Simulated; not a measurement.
MgTe (zinc blende, F-43m) at seven volumes, PBE in a plane-wave PAW code, scaled uniformly. One row is withheld.

```csv
V (Å³/atom),P (GPa),gap on the k-mesh (eV)
31.374,3.89,2.76
32.409,?,?
33.443,1.10,2.46
34.477,-0.01,2.33
35.511,-0.95,2.20
36.546,-1.76,2.08
37.580,-2.45,1.97
```

Fit the shown pressures and predict the withheld one.

P = (3/2)B₀(x^(7/2) − x^(5/2))[1 + (3/4)(B′ − 4)(x − 1)] with x = (V₀/V)^(2/3). Least squares on the six rows gives V₀ = 34.471 Å³/atom, B₀ = 34.0 GPa, B′ = 4.16. At V = 32.409, x = 1.0420 and P = 2.38 GPa. The run itself gave 2.38 GPa.

Do the same for the gap.

A parabola in y = ln(V/V₀) gives E_g = 2.33 + (-4.4)y + (2)y² eV; at y = -0.0617 that is 2.61 eV. The run gave 2.61 eV.

The PBE relaxation kept the symmetry of its start. Scalar-relativistic: spin–orbit coupling is off unless named, which matters more the heavier the elements.

Potentials: the later of the program's two PAW sets.
